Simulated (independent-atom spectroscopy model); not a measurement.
Line intensities are computed for a thin foil, without absorption or detector efficiency. Only a fixed set of main lines is modelled (Kα, Kβ; from Sc Lℓ, Lη, Lα, Lβ1-4,6,15, Lγ1-3; from Gd Mα and Mβ, which are rough), and Siegbahn partners within 80 eV are merged at their weighted mean. Lines under 0.5 % are left out. Conditions: 200 keV beam, spectrum up to 40 keV.

Question: Every element of the compound shows at least one peak. Which elements are present, and in what ratio?

```csv
energy (keV),relative intensity
1.487,39.0
1.554,0.51
2.503,3.7
2.660,1.1
2.838,100.0
2.990,37.1
3.062,8.6
3.087,0.69
3.172,8.1
3.329,3.1
3.553,1.5
21.020,12.3
21.177,23.2
23.809,6.3
24.299,1.1
```

In this model the signal per atom, relative to the largest, is 0.780 for the peak at 1.487, 1.00 for the peak at 2.838.

Answer: AlPd₂. Assignments: 1.487 Al Kα1,2, 1.554 Al Kβ1,3, 2.503 Pd Lℓ, 2.660 Pd Lη, 2.838 Pd Lα1,2, 2.990 Pd Lβ1, 3.062 Pd Lβ3,4, 3.087 Pd Lβ6, 3.172 Pd Lβ2,15, 3.329 Pd Lγ1, 3.553 Pd Lγ2,3, 21.020 Pd Kα2, 21.177 Pd Kα1, 23.809 Pd Kβ1,3, 24.299 Pd Kβ2. Intensity over signal per atom gives Al 39.0/0.780 ≈ 50, Pd 100.0/1.00 ≈ 100, in the ratio 1 : 2.
